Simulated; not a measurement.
An input:

Input:
```yaml
crystal:
  lattice:
    - [0.0, 3.848639747, 3.848639747]
    - [3.848639747, 0.0, 3.848639747]
    - [3.848639747, 3.848639747, 0.0]
  atoms:
    - { symbol: La, position: [0.0, 0.0, 0.0] }
    - { symbol: In, position: [0.25, 0.25, 0.25] }
    - { symbol: Pt, position: [0.6242366426, 0.6242366426, 0.1272900721] }
    - { symbol: Pt, position: [0.6242366426, 0.1272900721, 0.6242366426] }
    - { symbol: Pt, position: [0.1272900721, 0.6242366426, 0.6242366426] }
    - { symbol: Pt, position: [0.6242366426, 0.6242366426, 0.6242366426] }
kpoints:
  mp_grid: { grid: [9, 9, 9] }
  band_path:
    path:
      - [[0.0, 0.0, 0.0], [0.5, 0.0, 0.5], [0.625, 0.25, 0.625]]  # Γ-X-U
      - [[0.375, 0.375, 0.75], [0.0, 0.0, 0.0], [0.5, 0.5, 0.5], [0.5, 0.25, 0.75], [0.5, 0.0, 0.5]]  # K-Γ-L-W-X
    npoints: 18
hamiltonian:
  xc: r2scan
  pseudopotentials: { paw: { folder: ./paw }, kind: paw }
scf:
  n_extra_bands: 12
  convergence: { dr2_threshold: 0.0000000001 }
  occupations: { method: gaussian, width: 0.1 }
checkpoint: { write: metal.run }
output:
  forces: true
  stress: true
  eigenvalues: true
  cutoff_correction: 700 eV
  dos:
    e_range: [-15.0, 12.0]
    de: 0.05
    nscf_kmesh: { grid: [14, 14, 14] }
    projected: { site_lists: { cell: [In, La, Pt] } }
```

How many symmetry operations and irreducible k-points will the run report?

24 operations, 35 of 729 k-points.

With a cutoff of 500 eV, how many plane waves at Γ?

2891.

It took very roughly 4 core-minutes on shared server cores.

Space group F-43m. The first step of the workflow began from a Materials Project structure, measured or hypothetical; the Crystallography Open Database copy checked does not list it. With La and In taken as one species the cell has the higher symmetry Fd-3m, so it may be an ordered model of a mixed-site phase. Its standing as an ambient phase is unchecked. Symmetry was held in the r²SCAN relaxation; its stability against distortions is not shown here. No spin polarisation was allowed. Scalar-relativistic: spin–orbit coupling is off unless named, which matters more the heavier the elements.

Potentials: the earlier of the program's two PAW sets. The files were generated under PBE; for other functionals the program regenerates the frozen cores, and for LDA and PBEsol the local potential too.

The program is a plane-wave DFT code.
